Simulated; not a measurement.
## HfO₂ (Fm-3m), a vibration from a frozen displacement

Theory: DFT LDA, scalar-relativistic, plane waves, PAW. Cutoff 420 eV, Γ-centred 6×6×6 k-points, Gaussian smearing of 0.05 eV. Spin–orbit coupling is left out, which matters for the heavy elements here. No spin polarisation. Energies are free energies at this smearing, counted from the undisturbed cell; pressure is positive in compression.

Reference structure (as given, not relaxed at this level; it stands at -16.5 GPa; this fluorite-type form isn't the usual structure):

```
Hf O
1.0
     5.11500    0.00000    0.00000
     0.00000   -5.11500    0.00000
     0.00000    0.00000   -5.11500
Hf O
4 8
Cartesian
  0.0000 -2.5575 -2.5575
  2.5575 0.0000 -2.5575
  2.5575 -2.5575 0.0000
  0.0000 0.0000 0.0000
  1.2788 -1.2788 -1.2788
  3.8363 -3.8363 -1.2788
  3.8363 -1.2788 -3.8363
  1.2788 -3.8363 -3.8363
  3.8363 -3.8363 -3.8363
  1.2788 -1.2788 -3.8363
  1.2788 -3.8363 -1.2788
  3.8363 -1.2788 -1.2788
```

Atom 1 (Hf) is moved by x along the Cartesian unit vector (0.707, -0.707, 0.000); the cell and all other atoms stay fixed. The cell's volume is 133.82 Å³; the moved atoms weigh 178.490 u together and the others 663.462 u. Some rows repeat others by symmetry and weren't run.

| x (Å) | ΔE (meV/cell) | total force on the moved atoms along the move (eV/Å) | pressure (GPa) |
| --- | --- | --- | --- |
| -0.2000 | 259.53 | 2.7880 | -15.3708 |
| -0.1750 | 195.23 | 2.3616 | -15.6537 |
| -0.1500 | 141.20 | 1.9655 | -15.8954 |
| -0.1250 | 96.74 | 1.5961 | -16.0973 |
| -0.1000 | 61.21 | 1.2492 | -16.2605 |
| -0.0750 | 34.12 | 0.9205 | -16.3862 |
| -0.0500 | 15.07 | 0.6058 | -16.4754 |
| -0.0250 | 3.75 | 0.3004 | -16.5286 |
| 0.0000 | 0.00 | 0.0000 | -16.5464 |
| 0.0250 | 3.75 | -0.3004 | -16.5286 |
| 0.0500 | 15.07 | -0.6058 | -16.4754 |
| 0.0750 | 34.12 | -0.9205 | -16.3862 |
| 0.1000 | 61.21 | -1.2492 | -16.2605 |
| 0.1250 | 96.74 | -1.5961 | -16.0973 |
| 0.1500 | 141.20 | -1.9655 | -15.8954 |
| 0.1750 | 195.23 | -2.3616 | -15.6537 |
| 0.2000 | 259.53 | -2.7880 | -15.3708 |

Question: What frequency belongs to this motion?

Answer: The force constant is k = −dF/dx = 12.015 eV/Å², from the parabola through x = -0.0250, 0 and 0.0250. In every cell the moved atoms swing against the rest, so the mass is μ = m₁m₂/(m₁ + m₂) = 140.651 u, and ν̃ = 521.5 cm⁻¹ × √(|k|/μ) = 152 cm⁻¹, at this cell's pressure of -16.5 GPa. The pattern needn't be a normal mode: ν̃² is then a weighted mean of the squared nonzero frequencies at the zone centre of this cell, taken without macroscopic field, so it lies between the lowest and the highest of them.

Question: How far does the harmonic law reach?

Answer: At x = -0.200 Å, kx²/2 = 240.30 meV against the computed 259.53 meV (+8.0 %): the well stiffens in this direction at large amplitude.

Question: The pressure changes with x². What does that say about the frequency under compression?

Answer: With E = k(V)x²/2, k ∝ V^(−2γ) and x scaling with the cell as V^(1/3), P − P0 = −∂E/∂V = (2γ − 2/3) ΔE/V. At x = 0.0500 Å, V(P − P0) = 133.82 × 0.07105 / 160.2 eV = 59.34 meV and ΔE = 15.07 meV, so γ = 1/3 + V(P − P0)/(2ΔE) = 2.30. This is the Grüneisen parameter of the motion under uniform scaling of the cell: shrinking the cell evenly by 1 % in volume raises the frequency by about 2.30 %.

Cost: 9 runs of about 11 core-minutes in all, on Arm Neoverse V1 (shared hosts).